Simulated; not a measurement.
hypothetical Ag (simple cubic)

```
CELL_PARAMETERS angstrom
      2.68457     0.00000     0.00000
      0.00000     2.68457     0.00000
      0.00000     0.00000     2.68457
ATOMIC_POSITIONS crystal
  Ag 0.00000 0.00000 0.00000
```

Computed with PBEsol (plane waves to 420 eV, PAW, scalar-relativistic). Harmonic phonons by density-functional perturbation theory on a 18×18×18 k mesh, in cm⁻¹ and rounded to 5; i marks imaginary ones, q is in fractions of the reciprocal vectors of the cell shown, and the three acoustic modes at Γ are left out. Ag was placed on the given prototype; in this space group it isn't among the measured cells at hand, so it is a hypothetical phase, unless it forms under other conditions; the measured ambient cells at hand have space group No. 225. Ag was relaxed with its symmetry unable to fall.

### Question
Is the structure dynamically stable at X = (0.5, 0.0, 0.0), M = (0.5, 0.5, 0.0), R = (0.5, 0.5, 0.5)?

### Answer
Unstable at this level: the lowest mode is 75i cm⁻¹ at M = (0.5, 0.5, 0.0).

### Question
Predict the phonon wavenumbers at X = (0.5, 0.0, 0.0), M = (0.5, 0.5, 0.0), R = (0.5, 0.5, 0.5).

### Answer
| q | wavenumbers (cm⁻¹) |
|---|---|
| X = (0.5, 0.0, 0.0) | 50i (×2), 185 |
| M = (0.5, 0.5, 0.0) | 75i, 180 (×2) |
| R = (0.5, 0.5, 0.5) | 180 (×3) |
